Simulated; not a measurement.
A starting guess for ZnCu$_{2}$SnS$_{4}$:

```
CELL_PARAMETERS angstrom
     -2.71710     2.71710     5.42480
      2.71710    -2.71710     5.42480
      2.71710     2.71710    -5.42480
ATOMIC_POSITIONS crystal
  Cu 0.00000 0.00000 0.00000
  Cu 0.75000 0.25000 0.50000
  Zn 0.25000 0.75000 0.50000
  Sn 0.50000 0.50000 0.00000
  S  0.37161 0.88441 0.99960
  S  0.11559 0.11519 0.48720
  S  0.88481 0.37201 0.00040
  S  0.62799 0.62839 0.51280
```

What pressure and largest force component does plane-wave PAW PBEsol find here?

-1.7 GPa and 0.60 eV/Å.

Cell and atoms are relaxed under the start's symmetry. What changes?

The volume shrinks by 3.1 % and the energy changes by -15 meV/atom; space group I-4. Structure at the end of this first relaxation, on a 6×6×6 k-mesh:
```
CELL_PARAMETERS angstrom
     -2.68763     2.68763     5.37353
      2.68763    -2.68763     5.37353
      2.68763     2.68763    -5.37353
ATOMIC_POSITIONS crystal
  Cu 0.00000 0.00000 0.00000
  Cu 0.75000 0.25000 0.50000
  Zn 0.25000 0.75000 0.50000
  Sn 0.50000 0.50000 0.00000
  S  0.37038 0.89838 0.00881
  S  0.10162 0.11043 0.47200
  S  0.88957 0.36156 0.99119
  S  0.63844 0.62962 0.52800
```

The PBEsol relaxation kept the symmetry of its start. No spin polarisation was allowed. Scalar-relativistic: spin–orbit coupling is off unless named, which matters more the heavier the elements.

Potentials: the later of the program's two PAW sets.
